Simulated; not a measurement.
An unnamed-code run. Input:

Unnamed-code input:
```yaml
crystal:
  lattice:
    - [3.5766213996, 0.0, 0.0]
    - [-1.7883106998, 3.0974449918, 0.0]
    - [0.0, 0.0, 6.4882322215]
  atoms:
    - { symbol: Pt, position: [0.0, 0.0, 0.0] }
    - { symbol: S, position: [0.3333333333, 0.6666666667, 0.1892059148] }
    - { symbol: S, position: [0.6666666667, 0.3333333333, 0.8107940852] }
kpoints:
  mp_grid: { grid: [9, 9, 5] }
  band_path:
    path:
      - [[0.0, 0.0, 0.0], [0.5, 0.0, 0.0], [0.3333333333, 0.3333333333, 0.0], [0.0, 0.0, 0.0], [0.0, 0.0, 0.5], [0.5, 0.0, 0.5], [0.3333333333, 0.3333333333, 0.5], [0.0, 0.0, 0.5]]  # Γ-M-K-Γ-A-L-H-A
      - [[0.5, 0.0, 0.5], [0.5, 0.0, 0.0]]  # L-M
      - [[0.3333333333, 0.3333333333, 0.5], [0.3333333333, 0.3333333333, 0.0]]  # H-K
      - [VBM, CBM]
    npoints: 12
basis: { xc_grid: 2 }
hamiltonian:
  xc: pbe
  pseudopotentials: { kind: paw }
scf:
  n_extra_bands: 8
  convergence: { dr2_threshold: 0.0000000001 }
  occupations: { method: fixed }
checkpoint: { write: static.run }
output:
  forces: true
  stress: true
  eigenvalues: true
  cutoff_correction: 700 eV
  dos:
    e_range: [-15.0, 12.0]
    de: 0.05
    nscf_kmesh: { grid: [14, 14, 7] }
    projected: { site_lists: { cell: [Pt, S] } }
```

Output (shortened):

```
Pseudopotentials: kind: paw
Pseudopotential: Pt, paw, valence charge 18
Pseudopotential: S, paw, valence charge 6
Functional definition: PBE
Crystal: 3 atoms, lattice volume = 71.879 Å³
Basis set: ecut = 420 eV, 1371 PW (Γ), exchange–correlation on 48×48×90 points (8 copies of the dense FFT grid, shifted against one another)
Bands: 23, of which v1, the nominal top of the filled ones, is band 15 counted from 1 (14 counted from 0)
Symmetry: 12 space group operations
Space group: P-3m1 (ITA 164), of the structure as read, at distance tolerance 4.2e-5 Å
k-points: 50 of 405
Initial wavefunctions: pseudopotential atomic-orbital guess
Eigensolver: davidson
Functional: x = pbe(κ = 0.804, μ = 0.2195149727645171), c = pbe(β = 0.06672455060314922)
SCF iter   1: F=—  HF=-14328.259095 eV  |F-HF|=—  |Δ(HF+E_count)|=         —  Δρ=2.20e-3  dr2=4.25e-3  ethr=1.77e-3  ⟨swp⟩=4.9  Hψ=4817  notcnv=0  defer=300
all-band conjugate gradients solve this SCF's bands
preconditioner: auto → Resta (q_TF=auto, 2.359 Å⁻¹)
SCF iter   2: F=—  HF=-14328.259752 eV  |F-HF|=—  |Δ(HF+E_count)|=   6.58e-4  Δρ=1.33e-3  dr2=1.03e-3  ethr=1.42e-5  ⟨swp⟩=2.1  Hψ=2202  notcnv=0  defer=300
SCF iter   3: F=—  HF=-14328.259910 eV  |F-HF|=—  |Δ(HF+E_count)|=   1.58e-4  Δρ=5.22e-4  dr2=3.07e-4  ethr=3.42e-6  ⟨swp⟩=2.0  Hψ=1565  notcnv=0  defer=300
SCF iter   4: F=—  HF=-14328.259926 eV  |F-HF|=—  |Δ(HF+E_count)|=   1.55e-5  Δρ=1.43e-4  dr2=1.64e-5  ethr=1.02e-6  ⟨swp⟩=2.1  Hψ=1316  notcnv=0  defer=300
SCF iter   5: F=—  HF=-14328.259841 eV  |F-HF|=—  |Δ(HF+E_count)|=   8.51e-5  Δρ=6.09e-5  dr2=7.51e-6  ethr=5.48e-8  ⟨swp⟩=2.0  Hψ=1509  notcnv=0  defer=221
SCF iter   6: F=—  HF=-14328.259843 eV  |F-HF|=—  |Δ(HF+E_count)|=   2.70e-6  Δρ=2.35e-5  dr2=9.45e-7  ethr=2.50e-8  ⟨swp⟩=2.3  Hψ=1294  notcnv=0  defer=174
SCF iter   7: F=—  HF=-14328.259838 eV  |F-HF|=—  |Δ(HF+E_count)|=   5.87e-6  Δρ=2.83e-6  dr2=6.92e-9  ethr=3.15e-9  ⟨swp⟩=2.0  Hψ=1448  notcnv=0  defer=151
SCF iter   8: F=—  HF=-14328.259838 eV  |F-HF|=—  |Δ(HF+E_count)|=   1.61e-8  Δρ=8.18e-7  dr2=6.22e-10  ethr=2.31e-11  ⟨swp⟩=2.0  Hψ=1553  notcnv=0  defer=152
SCF iter   9: F=-14328.259838 eV  HF=-14328.259838 eV  |F-HF|=3.46e-11  |Δ(HF+E_count)|=  7.77e-10  Δρ=1.76e-7  dr2=2.87e-11  ethr=1.00e-12  ⟨swp⟩=11.4  Hψ=6458  notcnv=0
SCF 1 converged in 9 iterations: F = -14328.259838 eV  dr2 = 2.87e-11
NSCF: frozen V_eff on 34 k-points
NSCF: frozen V_eff on 34 k-points
NSCF: frozen V_eff on 34 k-points
NSCF: frozen V_eff on 34 k-points
NSCF: frozen V_eff on 34 k-points
NSCF: frozen V_eff on 15 k-points
NSCF: frozen V_eff on 24 k-points
NSCF: frozen V_eff on 34 k-points
NSCF: frozen V_eff on 11 k-points
NSCF: frozen V_eff on 34 k-points
NSCF: frozen V_eff on 10 k-points
NSCF: frozen V_eff on 32 k-points
NSCF: frozen V_eff on 14 k-points
NSCF: frozen V_eff on 24 k-points
NSCF: frozen V_eff on 14 k-points
NSCF: frozen V_eff on 24 k-points
NSCF: frozen V_eff on 8 k-points
NSCF: frozen V_eff on 10 k-points
NSCF: frozen V_eff on 15 k-points
NSCF: frozen V_eff on 7 k-points
NSCF: frozen V_eff on 124 k-points
NSCF: frozen V_eff on 144 k-points
SCF converged after 9 iterations
Free energy (F): -14328.259838 eV
Harris-Foulkes:  -14328.259838 eV  (|F-HF|=3.46e-11)
Internal energy: -14328.259838 eV  (E = F + TS)
E sigma→0 (E₀):  -14328.259838 eV
Estimated correction to a cutoff of 700 eV: -0.003804 eV
Fermi energy:    6.292477 eV
--- Per-component energies (eV) ---
  E_band       = -430.344205
  E_kinetic    = 848.594401
  E_local      = -4328.541093  (includes V_loc(G=0)·N_el)
  E_nonlocal   = 255.099559
  E_hartree    = 1784.357846
  E_xc         = -455.231006
  E_vxc        = -476.672969  (∫ρ·V_xc dr)
  E_paw        = -10653.781100  (= ΣΔE_a)
  E_vpaw       = -297.540078  (= ΣTr[D̂ρ^β])
  E_aug_tail   = 0.000191  (compensation charges beyond the density's cutoff)
  E_ewald      = -1778.758636
  E_smearing   =  0.000000  (= −TS)
  E_closure    = 0.000000  (closes the sum)
  Σ components = -14328.259838   (vs F -14328.259838, Δ=0.00e0)
  [band-id]    e_kinetic+e_local+e_nonlocal+2·e_hartree+e_vxc+e_vpaw+e_augmentation_tail = -430.344297   (vs E_band -430.344205, Δ=-9.24e-5)
--- Forces (eV/Å), atoms counted from 1 ---
  atom   1  Pt     0.00000000     0.00000000     0.00000000
  atom   2  S      0.00000000     0.00000000    -0.00023107
  atom   3  S      0.00000000     0.00000000     0.00023107
  max |Σ_I F_I| component: 2.31e-18 eV/Å
--- Stress (GPa, compression-positive) ---
       -0.001030       0.000000       0.000000
        0.000000      -0.001030       0.000000
        0.000000       0.000000      -0.001316
  P = ⅓ Tr σ = -0.0011 GPa (-0.011 kbar)
  The stress holds the Pulay correction. Without it, at fixed plane waves, as pw.x and ABINIT print it: P = -0.0241 GPa
  The stress includes an estimate of the error left by incomplete SCF convergence (largest component 0.0001 GPa).
--- Band table (eV; the first three rows and the last of 50) ---
  k-point 0: bands = ["-92.3106", "-46.5355", "-46.5355", "-46.4262", "-7.7933", "-5.5323", "0.6735", "0.6735", "0.9489", "3.3548", "3.3548", "5.2915", "5.9018", "5.9117", "5.9117", "9.3680", "9.3680", "11.6172", "12.2347", "14.9566", "14.9566", "15.6137", "18.8229"]
  k-point 1: bands = ["-92.3106", "-46.5355", "-46.5355", "-46.4262", "-7.7857", "-5.5523", "0.6738", "0.6738", "1.0185", "3.3545", "3.3545", "5.2739", "5.7639", "5.9075", "5.9075", "9.3800", "9.3800", "11.8808", "12.3350", "14.9434", "14.9434", "15.0982", "18.8272"]
  k-point 2: bands = ["-92.3106", "-46.5355", "-46.5355", "-46.4262", "-7.7733", "-5.5846", "0.6743", "0.6743", "1.1369", "3.3540", "3.3540", "5.2156", "5.5770", "5.9008", "5.9008", "9.3996", "9.3996", "12.1467", "12.9025", "14.1322", "14.9215", "14.9215", "18.6708"]
  k-point 49: bands = ["-92.3102", "-46.5492", "-46.5492", "-46.4234", "-5.9001", "-5.9001", "0.8765", "1.0951", "1.0951", "2.7951", "2.7951", "3.7453", "3.9357", "5.4430", "5.4430", "8.4412", "8.4412", "13.2545", "14.7060", "14.7060", "15.0301", "16.6647", "16.9980"]
  band table: 23 of 23 bands, residual norms ≤ 1.0e-3 eV
```

Cost: about 27 core-seconds (a rough figure) on shared cores.

The PBE relaxation kept the symmetry of its start. No spin polarisation was allowed. The volume lies over 15 % above that of the usual cell of this phase: another minimum, or an error of the functional. A crystal of weakly bound layers computed without a dispersion correction: the cell and the soft elastic constants depend strongly on that. Scalar-relativistic: spin–orbit coupling is off unless named, which matters more the heavier the elements.

Potentials: the later of the program's two PAW sets.

The unnamed code is a plane-wave DFT program.
